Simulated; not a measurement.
## BiTe under strain: 209Bi nuclear quadrupole resonance

Cell: an entry of the Crystallography Open Database (COD), relaxed with PBE at fixed cell and then changed (z stretched by 2 %, ions relaxed).

```cif
data_structure
_symmetry_space_group_name_H-M 'P 1'
_symmetry_Int_Tables_number 1
_cell_length_a 4.4220
_cell_length_b 4.4220
_cell_length_c 24.5310
_cell_angle_alpha 90.000
_cell_angle_beta 90.000
_cell_angle_gamma 120.000
_cell_volume 415.42
loop_
_atom_site_label
_atom_site_type_symbol
_atom_site_fract_x
_atom_site_fract_y
_atom_site_fract_z
_atom_site_occupancy
Bi1 Bi 0.00000 0.00000 0.12574 1
Bi2 Bi 0.00000 0.00000 0.87426 1
Bi3 Bi 0.33333 0.66667 0.29113 1
Bi4 Bi 0.66667 0.33333 0.70887 1
Bi5 Bi 0.66667 0.33333 0.46553 1
Bi6 Bi 0.33333 0.66667 0.53447 1
Te7 Te 0.33333 0.66667 0.05563 1
Te8 Te 0.66667 0.33333 0.94437 1
Te9 Te 0.66667 0.33333 0.20892 1
Te10 Te 0.33333 0.66667 0.79108 1
Te11 Te 0.00000 0.00000 0.36211 1
Te12 Te 0.00000 0.00000 0.63789 1
```

Atom numbers follow the list; atoms alike are taken as one site, whose name carries the number of the first.

The numbers come from a DFT calculation (PBE, plane waves and PAW, scalar-relativistic, 420 eV cutoff, Γ-centred 11×11×2 k-points, Fermi–Dirac smearing 0.05 eV).

209Bi: I = 9/2, Q = -516.0 mb (year-2017 value). Static lattice, zero field.

(1) Predict the zero-field 209Bi lines of each site.

Results:

(1) For I = 9/2 and η = 0 the lines are |C_Q|/24 times 1, 2, 3 and 4; η shifts the lowest up most.

```tsv
site	atoms	V_zz (10²¹ V/m²)	C_Q (MHz)	η	line frequencies (MHz)
Bi1	1, 2	1.00	-12.5	0.00	0.519, 1.04, 1.56, 2.08
Bi3	3, 4	3.01	-37.5	0.00	1.56, 3.12, 4.69, 6.25
Bi5	5, 6	5.85	-72.9	0.00	3.04, 6.08, 9.12, 12.2
```

An axis of threefold or higher order runs through Bi1, Bi3 and Bi5, so V_zz lies along it and η is zero.

Spin–orbit coupling is left out, which by the program's warning shifts gradients at and beside heavy atoms such as Bi by some per cent, and by up to a factor of two. Newer work puts Q(²⁰⁹Bi) near −420 mb, which would lower these couplings by about a fifth. With a gap of 0.13 eV under a smearing of 0.05 eV the band edges are partly filled, so small gradients can hang on the smearing and the k-mesh.

The relaxation (4 steps) took 96 s of wall time (5.4 min of CPU time) and 2.1 GiB at its peak, on 4 threads of Intel Xeon Platinum 8259CL CPU @ 2.50GHz (Skylake/Cascade Lake) (x86_64; 16 cores open to the job, memory cap 8.0 GiB, no GPU), a shared host with a load of 0.5 a core.
